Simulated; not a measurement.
ScPd$_{3}$N:
```
ScPd3N
1.0
    4.14391     0.00000     0.00000
    0.00000     4.14391     0.00000
    0.00000     0.00000     4.14391
Sc Pd N
1 3 1
Cartesian
  0.00000   0.00000   0.00000
  0.00000   2.07196   2.07196
  2.07196   0.00000   2.07196
  2.07196   2.07196   0.00000
  2.07196   2.07196   2.07196
```

Relaxed with PBEsol. Special points in fractions of this cell's reciprocal vectors: Γ (0.000, 0.000, 0.000); X (0.000, 0.500, 0.000); M (0.500, 0.500, 0.000); R (0.500, 0.500, 0.500).

### Question
List the band energies nearest the Fermi level at these points for DFT-PBEsol with spin–orbit coupling with PAW potentials.

### Answer
In eV from the Fermi level; about four levels below and three above (degenerate sets whole), none deeper than 8.9 eV; points with the same levels are listed once.

```
k                                below                          above
-  -----------------------------------  -----------------------------
Γ              -1.25 -1.25 -1.25 -1.25            1.40 1.40 1.40 1.40
X              -1.17 -1.17 -1.05 -1.05            0.67 0.67 0.69 0.69
M              -0.34 -0.34 -0.23 -0.23            0.30 0.30 0.92 0.92
R  -0.30 -0.30 -0.30 -0.30 -0.14 -0.14  0.16 0.16 0.19 0.19 0.19 0.19
```

Space group Pm-3m (anti-perovskite). The start of the workflow was typed in or built on a structure type; neither database checked (COD, Materials Project) lists it. Whether it is the stable phase at ambient conditions was not checked. The cell was relaxed with PBEsol under the symmetry of its start; phonons show weakly imaginary modes. The run is not spin-polarised.

Potentials: the earlier of the program's two PAW sets. The files were generated under PBE; for other functionals the program regenerates the frozen cores, and for LDA and PBEsol the local potential too.
